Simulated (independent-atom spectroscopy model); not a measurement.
# DyCd: electron backscattering and penetration

Material: DyCd, density 8.847 g/cm³ (from a DFT-relaxed cell). Monte Carlo simulation with 6000 electron tracks, free-atom Dirac elastic cross sections and the Joy-Luo stopping power; no straggling, secondaries or channelling.

Beam tilt 45° from the normal.

```tsv
beam (keV)	backscatter coefficient	mean exit energy / beam energy	depth holding 99 % of tracks (nm)	median deposition depth (nm)	radius holding 90 % of exits (nm)
7	0.51	0.77	210	53	110
10	0.52	0.78	350	95	190
30	0.53	0.80	2000	550	1100
```

Run: 1.2 s of CPU time on 1 thread of Intel(R) Xeon(R) Processor @ 2.60GHz (shared host), peak memory 0.87 GiB.
